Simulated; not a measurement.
IrO₃:
```
CELL_PARAMETERS angstrom
      3.74098     0.00000     0.00000
      0.00000     3.74098     0.00000
      0.00000     0.00000     3.74098
ATOMIC_POSITIONS crystal
  Ir 0.50000 0.50000 0.50000
  O  0.50000 0.50000 0.00000
  O  0.00000 0.50000 0.50000
  O  0.50000 0.00000 0.50000
```

Relaxed with PBEsol. Special points in fractions of this cell's reciprocal vectors: Γ (0.000, 0.000, 0.000); X (0.000, 0.500, 0.000); M (0.500, 0.500, 0.000); R (0.500, 0.500, 0.500).

**Question.** List the band energies nearest the Fermi level at these points for PBEsol (plane waves, PAW).

**Answer.** In eV from the Fermi level; about four levels below and three above (degenerate sets whole), none deeper than 8.9 eV; … stands for higher levels left out; points with the same levels are listed once.

```json
[
 {"k": "Γ", "below": "-2.56 -2.56 -2.56 -2.54 -2.54 -2.54 -0.08 -0.08", "above": "…"},
 {"k": "X", "below": "-2.85 -2.53 -2.53 -0.07", "above": "0.39 0.39 …"},
 {"k": "M", "below": "-4.64 -3.34 -3.34 -1.30", "above": "0.40 0.40 0.97"},
 {"k": "R", "below": "-7.91 -7.91 -7.91 -1.29 -1.29 -1.29", "above": "1.01 1.01 1.01"}
]
```

Space group Pm-3m (ReO3 type). The first step of the workflow began from a Materials Project structure, measured or hypothetical; the Crystallography Open Database copy checked does not list it. Whether it is the stable phase at ambient conditions was not checked. The PBEsol relaxation kept the symmetry of its start; its stability against distortions is not shown here. The run is not spin-polarised. With an odd number of electrons in the cell and no spin polarisation, the count alone makes it a metal. Scalar-relativistic: spin–orbit coupling is off unless named, which matters more the heavier the elements.

Potentials: the later of the program's two PAW sets.
